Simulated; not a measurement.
Input:

Input:
```yaml
crystal:
  lattice:
    - [-2.8571963189, 2.8571963189, 2.8571963189]
    - [2.8571963189, -2.8571963189, 2.8571963189]
    - [2.8571963189, 2.8571963189, -2.8571963189]
  atoms:
    - { symbol: Rb, position: [0.0, 0.0, 0.0] }
kpoints:
  mp_grid: { grid: [10, 10, 10] }
hamiltonian:
  xc: r2scan
  dispersion: d4
  pseudopotentials: { kind: paw }
scf:
  occupations: { method: gaussian, width: 0.1 }
relax:
  f_tol: 0.002
  max_steps: 60
  cell: { stress_tol: 0.004 }
output: { eigenvalues: true }
```

Output (shortened):

```
Pseudopotential: Rb, paw, valence charge 9
Functional definition: r2SCAN
Crystal: 1 atoms, lattice volume = 93.300 Å³
Basis set: ecut = 500 eV, 2347 PW (Γ), exchange–correlation on 160×160×160 points (64 copies of the dense FFT grid, shifted against one another)
Bands: 9, of which v1, the nominal top of the filled ones, is band 5 counted from 1 (4 counted from 0)
Symmetry: 48 space group operations
Space group: Im-3m (ITA 229), of the structure as read, at distance tolerance 4.5e-5 Å
k-points: 47 of 1000
SCF iter   1: F=—  HF=-3278.012398 eV  |F-HF|=—  |Δ(HF+E_count)|=         —  Δρ=2.30e-3  dr2=1.74e-3  dr2_τ=5.89e-4  ethr=1.77e-3  ⟨swp⟩=7.1  Hψ=3613  notcnv=0
preconditioner: auto → Kerker (q_TF=auto, 1.848 Å⁻¹)
SCF iter   2: F=—  HF=-3278.015813 eV  |F-HF|=—  |Δ(HF+E_count)|=   3.42e-3  Δρ=1.44e-3  dr2=6.74e-4  dr2_τ=7.61e-5  ethr=1.94e-5  ⟨swp⟩=2.0  Hψ=1207  notcnv=0  defer=15
SCF iter   3: F=—  HF=-3278.017542 eV  |F-HF|=—  |Δ(HF+E_count)|=   1.73e-3  Δρ=2.18e-4  dr2=4.35e-5  dr2_τ=1.25e-5  ethr=7.48e-6  ⟨swp⟩=2.0  Hψ=757  notcnv=0  defer=15
SCF iter   4: F=—  HF=-3278.017524 eV  |F-HF|=—  |Δ(HF+E_count)|=   1.81e-5  Δρ=6.52e-5  dr2=8.14e-6  dr2_τ=1.01e-6  ethr=4.83e-7  ⟨swp⟩=2.4  Hψ=580  notcnv=0  defer=15
SCF iter   5: F=—  HF=-3278.017539 eV  |F-HF|=—  |Δ(HF+E_count)|=   1.50e-5  Δρ=4.94e-5  dr2=2.20e-6  dr2_τ=4.83e-7  ethr=9.04e-8  ⟨swp⟩=2.3  Hψ=579  notcnv=0  defer=15
SCF iter   6: F=—  HF=-3278.017537 eV  |F-HF|=—  |Δ(HF+E_count)|=   1.73e-6  Δρ=2.81e-5  dr2=5.72e-7  dr2_τ=1.64e-7  ethr=2.44e-8  ⟨swp⟩=2.5  Hψ=570  notcnv=0  defer=15
SCF iter   7: F=-3278.017536 eV  HF=-3278.017536 eV  |F-HF|=4.46e-9  |Δ(HF+E_count)|=   5.58e-7  Δρ=2.41e-6  dr2=1.78e-9  dr2_τ=2.14e-9  ethr=1.11e-9  ⟨swp⟩=5.6  Hψ=2446  notcnv=0
SCF 1 converged in 7 iterations: F = -3278.017536 eV  dr2 = 1.78e-9
relax step   1: F+E_penalty+E_count = -3278.01753649 eV  Δ(F+E_penalty+E_count) = +0.000e0 eV  max|allowed force component| = 0.000e0 eV/Å  Δτ_max = 0.0000 Å  P = +0.012 GPa  Ω = 93.300 Å³  (7 SCF iters, dr2 threshold 1.00e-7 eV, accepted)
Crystal: 1 atoms, lattice volume = 93.335 Å³
iter 1 solved again at ethr=3.21e-11 eV; its pass at ethr=3.10e-3 eV (dr2=2.89e-9 eV) is discarded
SCF iter   1: F=—  HF=-3278.017535 eV  |F-HF|=—  |Δ(HF+E_count)|=         —  Δρ=4.02e-6  dr2=1.19e-8  dr2_τ=2.42e-7  ethr=3.21e-11  ⟨swp⟩=3.0  Hψ=4128  notcnv=0
preconditioner: auto → Kerker (q_TF=auto, 1.848 Å⁻¹)
SCF iter   2: F=—  HF=-3278.017537 eV  |F-HF|=—  |Δ(HF+E_count)|=   1.77e-6  Δρ=1.13e-6  dr2=6.92e-10  dr2_τ=1.28e-10  ethr=3.21e-11  ⟨swp⟩=3.4  Hψ=819  notcnv=0
SCF iter   3: F=-3278.017537 eV  HF=-3278.017537 eV  |F-HF|=8.39e-10  |Δ(HF+E_count)|=   4.39e-9  Δρ=6.31e-7  dr2=2.79e-10  dr2_τ=2.38e-11  ethr=3.75e-12  ⟨swp⟩=5.8  Hψ=2175  notcnv=0
SCF 2 converged in 3 iterations: F = -3278.017537 eV  dr2 = 2.79e-10
relax step   2: F+E_penalty+E_count = -3278.01753725 eV  Δ(F+E_penalty+E_count) = -7.591e-7 eV  max|allowed force component| = 0.000e0 eV/Å  Δτ_max = 0.0000 Å  P = +0.011 GPa  Ω = 93.335 Å³  energy of the carried Pulay correction = -1.700e-6 eV  (3 SCF iters, …
Crystal: 1 atoms, lattice volume = 93.706 Å³
iter 1 solved again at ethr=2.94e-9 eV; its pass at ethr=3.10e-3 eV (dr2=2.65e-7 eV) is discarded
SCF iter   1: F=—  HF=-3278.017333 eV  |F-HF|=—  |Δ(HF+E_count)|=         —  Δρ=2.90e-5  dr2=1.29e-6  dr2_τ=2.65e-5  ethr=2.94e-9  ⟨swp⟩=3.1  Hψ=4136  notcnv=0
preconditioner: auto → Kerker (q_TF=auto, 1.846 Å⁻¹)
SCF iter   2: F=—  HF=-3278.017531 eV  |F-HF|=—  |Δ(HF+E_count)|=   1.98e-4  Δρ=8.07e-6  dr2=5.87e-8  dr2_τ=2.78e-8  ethr=2.94e-9  ⟨swp⟩=3.5  Hψ=830  notcnv=0
SCF iter   3: F=—  HF=-3278.017531 eV  |F-HF|=—  |Δ(HF+E_count)|=   4.00e-7  Δρ=5.42e-6  dr2=2.82e-8  dr2_τ=1.57e-9  ethr=3.74e-10  ⟨swp⟩=2.0  Hψ=638  notcnv=0
SCF iter   4: F=—  HF=-3278.017531 eV  |F-HF|=—  |Δ(HF+E_count)|=   4.57e-8  Δρ=1.22e-6  dr2=2.93e-9  dr2_τ=3.29e-11  ethr=1.79e-10  ⟨swp⟩=2.0  Hψ=638  notcnv=0
SCF iter   5: F=—  HF=-3278.017531 eV  |F-HF|=—  |Δ(HF+E_count)|=   2.87e-9  Δρ=1.30e-6  dr2=1.53e-9  dr2_τ=1.00e-10  ethr=1.87e-11  ⟨swp⟩=2.0  Hψ=638  notcnv=0
SCF iter   6: F=-3278.017531 eV  HF=-3278.017531 eV  |F-HF|=2.13e-10  |Δ(HF+E_count)|=   2.78e-9  Δρ=4.64e-7  dr2=2.77e-10  dr2_τ=1.48e-11  ethr=1.79e-12  ⟨swp⟩=3.0  Hψ=1554  notcnv=0
SCF 3 converged in 6 iterations: F = -3278.017531 eV  dr2 = 2.77e-10
relax step   3: F+E_penalty+E_count = -3278.01753145 eV  Δ(F+E_penalty+E_count) = +5.795e-6 eV  max|allowed force component| = 0.000e0 eV/Å  Δτ_max = 0.0000 Å  P =  0.000 GPa  Ω = 93.706 Å³  energy of the carried Pulay correction = -1.952e-5 eV  (6 SCF iters, …
Crystal: 1 atoms, lattice volume = 93.706 Å³
iter 1 solved again at ethr=1.66e-7 eV; its pass at ethr=3.10e-3 eV (dr2=1.49e-5 eV) is discarded
SCF iter   1: F=—  HF=-3278.017554 eV  |F-HF|=—  |Δ(HF+E_count)|=         —  Δρ=3.88e-6  dr2=2.38e-9  dr2_τ=1.06e-8  ethr=1.66e-7  ⟨swp⟩=3.5  Hψ=5093  notcnv=0
preconditioner: auto → Kerker (q_TF=auto, 1.846 Å⁻¹)
SCF iter   2: F=—  HF=-3278.017551 eV  |F-HF|=—  |Δ(HF+E_count)|=   2.70e-6  Δρ=1.98e-6  dr2=3.92e-10  dr2_τ=6.37e-10  ethr=2.64e-11  ⟨swp⟩=3.1  Hψ=806  notcnv=0
SCF iter   3: F=—  HF=-3278.017551 eV  |F-HF|=—  |Δ(HF+E_count)|=   2.38e-9  Δρ=3.28e-7  dr2=4.45e-11  dr2_τ=2.00e-11  ethr=4.35e-12  ⟨swp⟩=2.0  Hψ=638  notcnv=0
SCF iter   4: F=—  HF=-3278.017551 eV  |F-HF|=—  |Δ(HF+E_count)|=  4.82e-11  Δρ=8.62e-8  dr2=1.32e-11  dr2_τ=3.20e-13  ethr=4.94e-13 (applied; sched 1.00e-12)  ⟨swp⟩=2.3  Hψ=636  notcnv=0
SCF iter   5: F=—  HF=-3278.017551 eV  |F-HF|=—  |Δ(HF+E_count)|=  4.55e-12  Δρ=2.76e-8  dr2=1.54e-12  dr2_τ=2.54e-14  ethr=1.47e-13 (applied; sched 1.00e-12)  ⟨swp⟩=2.4  Hψ=600  notcnv=0
SCF iter   6: F=-3278.017551 eV  HF=-3278.017551 eV  |F-HF|=4.55e-13  |Δ(HF+E_count)|=  4.55e-13  Δρ=7.69e-9  dr2=5.23e-14  dr2_τ=4.08e-15  ethr=1.00e-12  ⟨swp⟩=3.7  Hψ=1689  notcnv=0
SCF 4 converged in 6 iterations: F = -3278.017551 eV  dr2 = 5.23e-14
relax step   4: F+E_penalty+E_count = -3278.01755137 eV  Δ(F+E_penalty+E_count) = -1.992e-5 eV  max|allowed force component| = 0.000e0 eV/Å  Δτ_max = 0.0000 Å  P =  0.000 GPa  Ω = 93.706 Å³  stress off target by 1.30e-4 GPa  SCF on the basis re-selected at …
basis re-selected at this cell: Δ(F+E_penalty+E_count) = -1.992e-5 eV, ΔP = +0.000 GPa vs the last step
SCF converged after 6 iterations
Stability not checked: this state was not tested for a lower state beside it, because too few of the mixer's solves of this state at the end of the SCF gave a …
Free energy (F): -3278.017551 eV
Harris-Foulkes:  -3278.017551 eV  (|F-HF|=4.55e-13)
Internal energy: -3278.011869 eV  (E = F + TS)
E sigma→0 (E₀):  -3278.014710 eV
Entropy (-TS):   -0.005682 eV (-5.682 meV/atom)
Fermi energy:    1.881074 eV
--- Per-component energies (eV) ---
  E_band       = -125.933304
  E_kinetic    = 191.288300
  E_local      = -714.102957  (includes V_loc(G=0)·N_el)
  E_nonlocal   = 172.493049
  E_hartree    = 201.178892
  E_xc         = -123.016656
  E_vxc        = -148.739127  (∫ρ·V_xc dr)
  E_paw        = -2634.818499  (= ΣΔE_a)
  E_vpaw       = -37.517303  (= ΣTr[D̂ρ^β])
  E_aug_tail   =  0.000000  (compensation charges beyond the density's cutoff)
  E_vtau       = 8.286946  (kinetic-family band-sum trace: ∫τ·v_τ [+ j·A + Jᵃ·Aᵃ] dr)
  E_ewald      = -370.866294
  E_disp       = -0.020777  (pairwise vdW)
  E_core_change = -0.146927  (= ΣΔE_core)
  E_smearing   = -0.005682  (= −TS)
  E_closure    = 0.000000  (closes the sum)
  Σ components = -3278.017551   (vs F -3278.017551, Δ=0.00e0)
  [band-id]    e_kinetic+e_local+e_nonlocal+2·e_hartree+e_vxc+e_vpaw+e_augmentation_tail+e_vtau = -125.933308   (vs E_band -125.933304, Δ=-3.97e-6)
--- Forces (eV/Å), atoms counted from 1 ---
  atom   1  Rb     0.00000000     0.00000000     0.00000000
  max |Σ_I F_I| component: 0.0 eV/Å
--- Stress (GPa, compression-positive) ---
       -0.000130       0.000000       0.000000
        0.000000      -0.000130       0.000000
        0.000000       0.000000      -0.000130
  P = ⅓ Tr σ = -0.0001 GPa (-0.001 kbar)
--- Band table (eV; the first three rows and the last of 47) ---
  k-point 0: bands = ["-28.2467", "-11.7240", "-11.7240", "-11.7240", "-0.1771", "5.9628", "5.9628", "5.9628", "6.9209"]
  k-point 1: bands = ["-28.2464", "-11.7326", "-11.7267", "-11.7240", "-0.0551", "5.7268", "5.7752", "6.0726", "6.6747"]
  k-point 2: bands = ["-28.2454", "-11.7550", "-11.7340", "-11.7240", "0.3007", "4.9772", "5.3985", "6.3971", "6.6737"]
  k-point 46: bands = ["-28.2397", "-11.7862", "-11.7862", "-11.7862", "3.2153", "3.2153", "5.3189", "5.3189", "5.3189"]
--- Relaxed structure (3 steps of the walk, 3 accepted, 1 SCFs on fresh bases) ---
  F+E_penalty+E_count = -3278.01755137 eV   max|allowed force component| = 0.000e0 eV/Å   (the final SCF, on the basis selected at the relaxed cell)
  cell:  # Å, volume = 93.7062 Å³
    - [-2.861339420534086, 2.861339420534086, 2.861339420534086]
    - [2.861339420534086, -2.861339420534086, 2.861339420534086]
    - [2.861339420534086, 2.861339420534086, -2.861339420534086]
  atoms:
    - { symbol: Rb, position: [0.0, 0.0, 0.0] }
```

Cost: about 28 core-seconds (a rough figure) on shared cores.

Symmetry was held in the r²SCAN+D4 relaxation. The pairwise dispersion correction was not fitted to metals. Scalar-relativistic: spin–orbit coupling is off unless named, which matters more the heavier the elements.

Potentials: the later of the program's two PAW sets.

The program is a plane-wave DFT code.
